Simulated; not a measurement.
Te₂Mo in space group P6_3/mmc (No. 194; Te on 4f, Mo on 2d), PBE+D3(BJ) (plane waves, PAW), all energies at zero smearing, with the estimated change up to a 700 eV cutoff added, with one set of potentials and settings (totals compare only within such a set). Cell of 6 atoms (4 Te, 2 Mo): -37836.644 eV.

```json
[
 {"element": "Te", "reference phase": "P3_221, 3 atoms in the cell", "E (eV/atom)": "-6980.3969"},
 {"element": "Mo", "reference phase": "Im-3m, 1 atoms in the cell", "E (eV/atom)": "-4956.7390"}
]
```

Formation energy per atom, worked out: (-37836.644 − 4×(-6980.3969) − 2×(-4956.7390))/6 = -0.263 eV/atom (-25 kJ per mol of atoms), at 0 K, without zero-point energy or fitted corrections.

Symmetry was held in the PBE+D3(BJ) relaxation; of distortions, only those at the zone centre were tested. The run is not spin-polarised. The references are the lowest solids computed at this level, not always the standard phases. Spin–orbit coupling is left out wherever it is not named.

Potentials: the later of the program's two PAW sets.
